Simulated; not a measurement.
CaGaN, first-principles data

CaGaN:
```
CaGaN
1.0
    3.59036     0.00000     0.00000
    0.00000     3.59036     0.00000
    0.00000     0.00000     7.56400
Ca Ga N
2 2 2
Cartesian
  1.79518   0.00000   4.90513
  0.00000   1.79518   2.65887
  0.00000   1.79518   6.93398
  1.79518   0.00000   0.63002
  0.00000   1.79518   5.07168
  1.79518   0.00000   2.49232
```

Space group P4/nmm (No. 129); conventional cell a = b = 3.590 Å, c = 7.564 Å, α = β = γ = 90.00°.

Method: the unnamed program at the PBE level (PAW). Structure relaxed to zero pressure with the same functional. Other levels are named where they apply.

### Cell and energy

| Quantity | Result |
|---|---|
| Volume per atom | 16.25 Å³ |
| Density | 4.22 g/cm³ |
| Formation energy from the elements (no fitted shifts) | -0.70 eV/atom |

### Electronic structure

| Property | Result |
|---|---|
| Electronic character | metallic (no gap) |
| Density of states at the Fermi level | 0.15 states/eV per atom (mean over ±0.08 eV) |

The first step of the workflow began from a Materials Project structure, measured or hypothetical; the Crystallography Open Database files this formula in space group No. 129, but the cells were not matched. Its standing as an ambient phase is unchecked. The PBE relaxation kept the symmetry of its start; its stability against distortions is not shown here. The references are the lowest solids computed at this level, not always the standard phases (solids in place of the gases). Spin–orbit coupling is left out wherever it is not named.

Potentials: the later of the program's two PAW sets.
